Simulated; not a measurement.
A generated cell, not matched to a known phase here, of SO2: P4₂/mnm (No. 136), tP6, rutile type; a = 4.6753 Å, b = 4.6753 Å, c = 2.8251 Å, α = 90.00°, β = 90.00°, γ = 90.00°; S 2a (0.000, 0.000, 0.000); O 4g (0.194, 0.194, 0.500). Calculation: PBEsol (plane waves to 420 eV, PAW, scalar-relativistic). Element references, the lowest calculated here: S (Fddd), O (C2/m, ferromagnetic, forced by one molecule a cell; α-O2 is antiferromagnetic); gases are represented by their molecular solids.

Task: Give the formation energy of this P4₂/mnm form of SO2 from the elements at the level PBEsol.

Result: -0.09 eV/atom.

A lower structure of this composition may exist.

Static energies, no anion corrections, no zero-point energy. Values are rounded to 0.01 eV/atom. Not shown to be the ambient phase of their composition (a lower form may be missing, and a cell relaxed within its start's symmetry can be a saddle point): SO2 (P4₂/mnm). The compounds carry no spin polarisation.
